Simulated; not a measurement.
TiS$_{2}$ (CdI2 type, P-3m1) under volume change, plane-wave PAW LDA, shape and atoms relaxed at each volume.

```tsv
V (Å³/atom)	E − E(relaxed) (meV/atom)	P (GPa)
15.709	27.4	6.36
16.227	11.3	3.75
16.745	2.6	1.66
17.263	0.0	0.01
17.781	1.9	-1.13
18.299	6.8	-1.87
18.817	13.1	-2.10
```

Q: What does a third-order Birch–Murnaghan fit give for V₀, B₀ and B′?

A: V₀ = 17.28 Å³/atom, B₀ = 42.3 GPa, B′ = 10.4.

The LDA relaxation kept the symmetry of its start. No spin polarisation was allowed. A crystal of weakly bound layers computed without a dispersion correction: the cell and the soft elastic constants depend strongly on that.

Potentials: the later of the program's two PAW sets.
